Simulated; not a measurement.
A starting guess for SiC:

```
CELL_PARAMETERS angstrom
      2.53800     0.00000     0.00000
     -1.26900     2.19797     0.00000
      0.00000     0.00000     2.47696
ATOMIC_POSITIONS crystal
  Si 0.00000 0.00000 0.00000
  C  0.66667 0.33333 0.50000
```

Question: What pressure does plane-wave PAW PBE find here?

Answer: 94.1 GPa.

Question: Cell and atoms are relaxed under the start's symmetry. What changes?

Answer: The volume grows by 31.8 % and the energy changes by -535 meV/atom; space group P-6m2. Structure at the end of this first relaxation, on a coarse k-mesh:
```
CELL_PARAMETERS angstrom
      2.85410     0.00000     0.00000
     -1.42705     2.47172     0.00000
      0.00000     0.00000     2.58193
ATOMIC_POSITIONS crystal
  Si 0.00000 0.00000 0.00000
  C  0.66667 0.33333 0.50000
```

A made-up cell: these elements were put on the sites of a structure type; neither database checked (COD, Materials Project) lists it. It is not the phase usual at ambient conditions (space group No. 186, 216). The PBE relaxation kept the symmetry of its start; whether a distortion lowers the energy is not shown.

Potentials: the later of the program's two PAW sets.
